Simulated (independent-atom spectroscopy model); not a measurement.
**X-ray reflectivity of GaAs / ZnO / Cr / Si₃N₄ / MgO**

Simulated: specular X-ray reflectivity by Parratt recursion with Névot-Croce roughness and Henke factors; no beam divergence or background; θ is the grazing angle of incidence, not 2θ. Photon energy 8047.8 eV; layers from the top.

```tsv
layer	density (g/cm³)	thickness (nm)	roughness of its top (nm)
GaAs	5.14	13	0.18
ZnO	5.18	3.15	0.36
Cr	6.51	3.78	0.73
Si₃N₄	2.8	3.23	0.57
MgO	3.58	substrate	0.46
```

```csv
θ (°),log₁₀ R
0.09,-0.01
0.13,-0.01
0.17,-0.02
0.21,-0.02
0.25,-0.04
0.29,-0.11
0.33,-0.40
0.37,-2.10
0.41,-1.18
0.45,-1.04
0.49,-1.36
0.53,-2.43
0.57,-2.33
0.61,-1.77
0.65,-1.79
0.69,-2.17
0.73,-3.35
0.77,-3.02
0.81,-2.47
0.85,-2.46
0.89,-2.79
0.93,-3.61
0.97,-3.55
1.01,-3.09
1.05,-3.05
1.09,-3.28
1.13,-3.67
1.17,-3.75
1.21,-3.56
1.25,-3.53
1.29,-3.68
1.33,-3.93
1.37,-4.02
1.41,-3.87
1.45,-3.76
1.49,-3.80
1.53,-4.03
1.57,-4.45
1.61,-4.46
1.65,-4.09
```

The reflectivity stays below one half from 0.33° on. Away from its ends the grid shows 7 minima deeper than 0.02 in log₁₀ R, and log₁₀ R is -4.1 at 1.65°.
